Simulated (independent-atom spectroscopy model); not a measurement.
## Cs₂ZnI₄: ion backscattering

Material: Cs₂ZnI₄, density 4.161 g/cm³ (from a DFT-relaxed cell). Simulated ion backscattering from a thin film (Rutherford cross sections with L'Ecuyer screening, mean atomic weights, no energy loss or resonances); ideal resolution, and atoms about as light as the ion give no peak.

Conditions: 1 MeV ⁴He ions, scattering angle 160°.

```tsv
energy (keV)	assignment	relative intensity	kinematic factor	cross section (b/sr)
788	Zn	8.1	0.7884	4.88
885	I	100.0	0.8848	15.1
890	Cs	53.8	0.8897	16.3
```
